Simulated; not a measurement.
Ga2Ge3O and its competing phases

Level of theory: DFT PBE, scalar-relativistic, plane waves, PAW. Settings: cutoff 420 eV, Γ-centred meshes spaced at most about 0.3 Å⁻¹, and about 0.25 Å⁻¹ or finer for metals (2π included), Gaussian smearing. No spin polarisation.

Formation energies are uncorrected and refer to the elements' standard structures at the same level (O₂ as a molecule).

These are static total energies at zero pressure.

The competitors are the elements and 8 reference phases of this chemical system (from databases or known types: Ga2O, Ga2O3, Ga3Ge, Ga4GeO8, GaGe, GaGe3, GaO, GeO2), relaxed at the same level; other known phases may be missing.

The candidate was reached from: random cell.

Space group P4/mmm (No. 123). a = 5.005 Å, b = 5.005 Å, c = 4.964 Å, α = 90.00°, β = 90.00°, γ = 90.00°
```csv
atom,site,symmetry,x,y,z
Ga,2f,mmm.,0.5000,0.0000,0.0000
Ge,2e,mmm.,0.5000,0.0000,0.5000
Ge,1b,4/mmm,0.0000,0.0000,0.5000
O,1a,4/mmm,0.0000,0.0000,0.0000
```

Q: Is it stable, and against what?

A: Not stable. Its formation energy is 0.139 eV/atom. The lowest competing mixture at this composition is this:

```
phase    space group             source  share of atoms  ΔE_f (eV/atom)
   Ga              -            element          0.2222         -0.0013
   Ge              -            element          0.5000         -0.0032
Ga2O3  C2/m (No. 12)  Materials Project          0.2778          -1.823
```

The lowest database cells of Ga (-0.0013) and Ge (-0.0032) lie slightly below the reference, hence the non-zero entries.

The mixture lies at -0.508 eV/atom, and the candidate lies 0.65 eV/atom above it. The candidate matches no cell in the subsets of the Crystallography Open Database and the Materials Project at hand. The margin is far too high for a likely synthesis. It holds Ge–Ge nets (shortest 2.50 Å).
